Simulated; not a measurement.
**Fields on a plane of SnS (rock salt)**

```xyz
2
Lattice="0.0000 2.8719 2.8719 2.8719 0.0000 2.8719 2.8719 2.8719 0.0000" Properties=species:S:1:pos:R:3 pbc="T T T"
Sn     2.8719     2.8719     2.8719
S      0.0000     0.0000     0.0000
```

The slice is a {110} plane (indices of the conventional cell) through the point (0.000, 0.000, 0.000) (fractional), spanned by u = [100] and v = [1 -1 -1] in vectors of this cell: u (4.06 Å) and v (5.74 Å, at 90° to u). It covers one period; positions are fractions (u, v).

Atoms on it: Sn at (0.00, 0.50); S at (0.00, 0.00).

Method: PBEsol (plane waves to 420 eV, PAW, scalar-relativistic). k mesh 14×14×14. Near the nuclei the fields are pseudised (PAW); where an atom keeps semicore shells as valence, they peak there. SnS was relaxed with its symmetry unable to fall. The relaxation of SnS began in P3_121 and ended in this group. This is one of several known forms of SnS; the measured ambient cells at hand have space group No. 62.

```
v \ u  0.00  0.13  0.26  0.39  0.52  0.65  0.78  0.91
-----  ----  ----  ----  ----  ----  ----  ----  ----
0.88   0.85  0.84  0.61  0.12  0.04  0.24  0.73  0.85
0.75   0.36  0.29  0.13  0.03  0.02  0.05  0.18  0.33
0.62   0.27  0.36  0.30  0.09  0.04  0.15  0.32  0.33
0.50      x  0.10  0.34  0.14  0.07  0.23  0.36     x
0.38   0.27  0.36  0.30  0.09  0.04  0.15  0.32  0.33
0.25   0.36  0.29  0.13  0.03  0.02  0.05  0.18  0.33
0.12   0.85  0.84  0.61  0.12  0.04  0.24  0.73  0.85
0.00      x  0.70  0.78  0.20  0.07  0.41  0.84     x
```

Values: electron localisation function (ELF). Points within 0.5 Å of a nucleus are blanked (x), as the pseudised field means little there.

```
|xxxxxx:*%@@@@@@%*:xxxxx|
|xxxxxx=#%@@@@@@%#=xxxxx|
|xxxxx.+%@@@@@@@@%+.xxxx|
|xxxx =#%@@@@@@@@%#= xxx|
|xxx.=#%@@@@@@@@@@%#=.xx|
|::=+#%@@@@@@@@@@@@%#+=:|
|++**#%@@@@@@@@@@@@%#**+|
|==+*#%%@@@@@@@@@@%%#*+=|
|..:=+*#%@@@@@@@@%#*+=:.|
|    :=*#%@@@@@@%#*=:   |
|xxx  .=*#%@@@@%#*=.  xx|
|xxxx  .+#%@@@@%#+.  xxx|
|xxxxx  -*%%@@%%*-  xxxx|
|xxxxxx :+#%@@%#+: xxxxx|
|xxxxxx .+#%@@%#+. xxxxx|
|xxxxxx  =#%@@%#=  xxxxx|
|xxxxxx .+#%@@%#+. xxxxx|
|xxxxxx :+#%@@%#+: xxxxx|
|xxxxx  -*%%@@%%*-  xxxx|
|xxxx  .+#%@@@@%#+.  xxx|
|xxx  .=*#%@@@@%#*=.  xx|
|    :=*#%@@@@@@%#*=:   |
|..:=+*#%@@@@@@@@%#*+=:.|
|==+*#%%@@@@@@@@@@%%#*+=|
|++**#%@@@@@@@@@@@@%#**+|
|::=+#%@@@@@@@@@@@@%#+=:|
|xxx.=#%@@@@@@@@@@%#=.xx|
|xxxx =#%@@@@@@@@%#= xxx|
|xxxxx.+%@@@@@@@@%+.xxxx|
|xxxxxx=#%@@@@@@%#=xxxxx|
|xxxxxx:*%@@@@@@%*:xxxxx|
|xxxxxx:*%@@@@@@%*:xxxxx|
```
Scale: ten equal steps from -2.00 (start of ' ') to 6.04 (end of '@'), in the order ' .:-=+*#%@'. Values: electrostatic potential energy of an electron, from the cell's mean, in eV. The map has 23 points along u (one character each, u = 0 at the left) and 32 along v (v = 0 in the bottom row). Points within 1 Å of a nucleus are blanked (x), as the pseudised field means little there. Values under -2 eV are set to -2. The zero, the cell's mean, hangs on the PAW cores.
